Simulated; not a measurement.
Molecular dynamics on a 2×2×1 supercell (16 atoms) of CuTlS₂ (ordering on zincblende), relaxed with r2SCAN. Forces come from PBEsol: a Nosé-Hoover thermostat at fixed volume, 2200 K, steps of 1.5 fs. Computed, non-magnetic; the trajectory is short and the cell small, so nothing here is a converged average. The structure comes from a prototype and may be hypothetical.

```yaml
crystal:
  lattice:
    - [7.9905423426, 0.0, 0.0]
    - [0.0, 7.9905423426, 0.0]
    - [0.0, 0.0, 5.595874682]
  atoms:
    - { symbol: Cu, position: [0.0, 0.0, 0.0] }
    - { symbol: S, position: [0.0, 0.25, 0.2058931508] }
    - { symbol: Tl, position: [0.25, 0.25, 0.5] }
    - { symbol: S, position: [0.25, 0.0, 0.7941068492] }
    - { symbol: Cu, position: [0.0, 0.5, 0.0] }
    - { symbol: S, position: [0.0, 0.75, 0.2058931508] }
    - { symbol: Tl, position: [0.25, 0.75, 0.5] }
    - { symbol: S, position: [0.25, 0.5, 0.7941068492] }
    - { symbol: Cu, position: [0.5, 0.0, 0.0] }
    - { symbol: S, position: [0.5, 0.25, 0.2058931508] }
    - { symbol: Tl, position: [0.75, 0.25, 0.5] }
    - { symbol: S, position: [0.75, 0.0, 0.7941068492] }
    - { symbol: Cu, position: [0.5, 0.5, 0.0] }
    - { symbol: S, position: [0.5, 0.75, 0.2058931508] }
    - { symbol: Tl, position: [0.75, 0.75, 0.5] }
    - { symbol: S, position: [0.75, 0.5, 0.7941068492] }
kpoints:
  mp_grid: { grid: [2, 2, 2] }
hamiltonian:
  xc: pbesol
scf:
  occupations: { method: fermi_dirac, width: 0.19 }
md:
  ensemble: nvt_nose_hoover
  temperature: 2200
  timestep: 1.5
  n_steps: 40
  initial_velocities: maxwell_boltzmann
  seed: 1808
```

Command: `dft run input.yaml --threads 4 --pin off --max-ram 3686MiB --backend cpu --events-out ev --progress --plain --runs-dir out`. It took 2.9 min on 4 threads of Arm Neoverse V1, on a shared host, load about 1.0 per core; peak host memory 1.3 GiB.

Task: How do temperature and energy develop?

Result: The temperature starts at 2200 K, is lowest at step 24 (837 K, 36 fs) and ends at 1056 K. The thermostat hasn't had time to restore it. The atoms start on their lattice sites with kinetic energy alone, so much of it first passes into potential energy. By the last step the atoms have moved 0.32 Å in the root mean square, the drift of the whole cell taken out, 0.62 Å at most.
```
step  t (fs)  T (K)  free energy F from step 0 (meV/atom)  kinetic energy (meV/atom)  largest force (eV/Å)
   0       0   2200                                   0.0                      266.6                  0.22
   1     1.5   2195                                   0.6                      266.0                  0.39
   2       3   2176                                   2.9                      263.7                  0.55
   3     4.5   2145                                   6.6                      260.0                  0.71
   4       6   2102                                  11.9                      254.7                  0.87
   5     7.5   2048                                  18.5                      248.2                  1.03
   6       9   1984                                  26.3                      240.4                  1.23
   7    10.5   1911                                  35.2                      231.6                  1.41
   8      12   1830                                  44.9                      221.8                  1.58
   9    13.5   1744                                  55.5                      211.4                  1.74
  10      15   1654                                  66.5                      200.4                  1.88
  11    16.5   1561                                  77.9                      189.1                  2.01
  12      18   1468                                  89.3                      177.8                  2.12
  13    19.5   1376                                 100.6                      166.7                  2.21
  14      21   1287                                 111.4                      156.0                  2.30
  15    22.5   1204                                 121.7                      145.9                  2.38
  16      24   1127                                 131.2                      136.6                  2.43
  17    25.5   1058                                 139.8                      128.3                  2.45
  18      27    998                                 147.3                      121.0                  2.45
  19    28.5    948                                 153.6                      114.9                  2.42
  20      30    907                                 158.8                      109.9                  2.39
  21    31.5    876                                 162.8                      106.2                  2.36
  22      33    855                                 165.8                      103.6                  2.32
  23    34.5    842                                 167.6                      102.0                  2.28
  24      36    837                                 168.6                      101.4                  2.23
  25    37.5    839                                 168.7                      101.6                  2.25
  26      39    846                                 168.2                      102.6                  2.26
  27    40.5    859                                 167.1                      104.1                  2.26
  28      42    875                                 165.6                      106.1                  2.24
  29    43.5    894                                 163.8                      108.4                  2.20
  30      45    915                                 161.9                      110.9                  2.15
  31    46.5    936                                 159.9                      113.4                  2.10
  32      48    957                                 158.0                      116.0                  2.03
  33    49.5    977                                 156.3                      118.4                  1.96
  34      51    996                                 154.8                      120.7                  1.90
  35    52.5   1012                                 153.6                      122.7                  1.85
  36      54   1027                                 152.7                      124.4                  1.84
  37    55.5   1038                                 152.2                      125.8                  1.82
  38      57   1047                                 152.1                      126.9                  1.82
  39    58.5   1053                                 152.4                      127.6                  1.86
  40      60   1056                                 153.0                      128.0                  1.91
```

Positions (Å) and forces (eV/Å) at step 40:
```
Cu   0.124  -0.153   0.167    -0.310   0.713  -0.632
S   -0.014   1.882   1.047     0.083   0.203   0.182
Tl   1.918   2.172   2.782     0.690  -0.504  -1.712
S    1.681   0.112   4.137     0.339  -0.107   1.694
Cu   0.318   3.904   0.236    -0.828   0.306  -0.348
S    0.172   5.986   1.175    -0.097  -0.853   0.183
Tl   2.061   6.041   2.891     0.019  -0.008  -0.588
S    1.944   4.022   4.323    -0.241   0.391   1.091
Cu   3.657  -0.280  -0.218    -0.056   0.566   0.039
S    3.959   2.124   1.188    -0.062  -0.188   0.014
Tl   6.173   1.753   2.953    -0.711   1.135  -0.028
S    5.710  -0.157   4.539     0.337  -0.084  -0.048
Cu   3.723   4.188  -0.069     1.171  -1.148   0.055
S    3.860   5.934   1.128    -0.247   0.917  -0.001
Tl   5.970   6.054   2.533     0.320  -0.528   1.228
S    6.097   4.480   4.821    -0.407  -0.810  -1.130
```
